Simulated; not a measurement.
**Troubleshooting: Al5Si3**

Al5Si3 is taken as a thin unrelaxed slab with vacuum, 16 atoms in the cell.

Computed with an electronic-structure code, DFT, PBEsol, PAW, plane waves, scalar-relativistic.

```yaml
crystal:
  lattice:
    - [4.781373, 0.0, 0.0]
    - [-2.347746, -6.777614, 0.0]
    - [0.0, 0.0, 19.72986]
  atoms:
    - { symbol: Si, position: [0.090231, 0.039128, 0.150921] }
    - { symbol: Si, position: [0.584335, 0.975163, 0.142654] }
    - { symbol: Si, position: [0.721098, 0.836449, 0.302414] }
    - { symbol: Si, position: [0.101394, 0.447629, 0.201205] }
    - { symbol: Si, position: [0.452205, 0.175982, 0.312873] }
    - { symbol: Si, position: [0.587137, 0.473065, 0.08676] }
    - { symbol: Al, position: [0.952354, 0.306531, 0.085789] }
    - { symbol: Al, position: [0.738056, 0.851348, 0.022181] }
    - { symbol: Al, position: [0.571049, 0.696153, 0.198623] }
    - { symbol: Al, position: [0.960121, 0.180143, 0.225428] }
    - { symbol: Al, position: [0.222098, 0.829883, 0.254049] }
    - { symbol: Al, position: [0.124937, 0.700871, 0.073102] }
    - { symbol: Al, position: [0.438465, 0.090024, 0.029485] }
    - { symbol: Al, position: [0.398023, 0.335175, 0.197262] }
    - { symbol: Al, position: [0.852029, 0.522343, 0.307068] }
    - { symbol: Al, position: [0.385685, 0.539153, 0.314534] }
hamiltonian:
  xc: pbesol
  pseudopotentials: { kind: paw }
basis:
  ecutwfc: 420
kpoints:
  mp_grid: { grid: [5, 3, 1] }
scf:
  occupations: { method: fermi_dirac, width: 0.1 }
  lower_state_search: "off"
  algorithm: density_mixing
  max_iter: 100
  mixing: { algorithm: anderson, ndim: 1, beta: 0.7, preconditioner: kerker }
output:
  forces: true
  stress: false
```

The starting density is a sum of atomic densities corrected by a trained network, so it is already close to self-consistency.

The run was started with:
```sh
dft run input.yaml --threads 2 --pin off --max-ram 5120MiB --backend cpu --events-out ev --progress --plain --runs-dir out
```

Time: 65 s on 2 threads of Arm Neoverse V1 (shared host), peak memory 0.67 GiB.

| iteration | Harris–Foulkes energy + 8958 (eV) | density residual (eV) |
| --- | --- | --- |
| 1 | 0.8523 | 4.74e-01 |
| 2 | 0.8837 | 4.03e-02 |
| 3 | 0.8854 | 9.64e-03 |
| 4 | 0.8854 | 5.39e-03 |
| 5 | 0.8853 | 3.57e-03 |
| 6 | 0.8853 | 2.58e-03 |
| 10 | 0.8853 | 1.05e-03 |
| 19 | 0.8853 | 2.79e-04 |
| 28 | 0.8852 | 9.82e-05 |
| 37 | 0.8850 | 3.82e-05 |
| 46 | 0.8849 | 1.58e-05 |
| 55 | 0.8849 | 6.95e-06 |
| 64 | 0.8848 | 3.23e-06 |
| 73 | 0.8848 | 1.60e-06 |
| 82 | 0.8848 | 8.27e-07 |
| 91 | 0.8848 | 4.46e-07 |
| 96 | 0.8848 | 3.20e-07 |
| 97 | 0.8848 | 3.00e-07 |
| 98 | 0.8848 | 2.81e-07 |
| 99 | 0.8848 | 2.64e-07 |
| 100 | 0.8848 | 2.47e-07 |

The run ends with: did not converge after 100 iterations: dr2 = 2.47e-7 (threshold 1.00e-7), under the density mixer `anderson` [...]

**Question.** What is going wrong, and which changes make it converge?

**Answer.** The residual is still falling at the end, but too slowly: by 6.3 decades in 100 iterations (from 4.7e-01 to 2.5e-07 eV); the run has run out of iterations. The setting at fault is “linear mixing, β 0.7, Kerker”: with the default settings (MSR1 mixing, preconditioner LDOS) the same cell converges in 7 iterations, without spin polarisation. Changes that cure it: mixing history raised to 8 (20 iterations). No help: preconditioner removed (diverges, last residual 1e+04 eV); β lowered to 0.175 (still too slow, last residual 1e-04 eV).
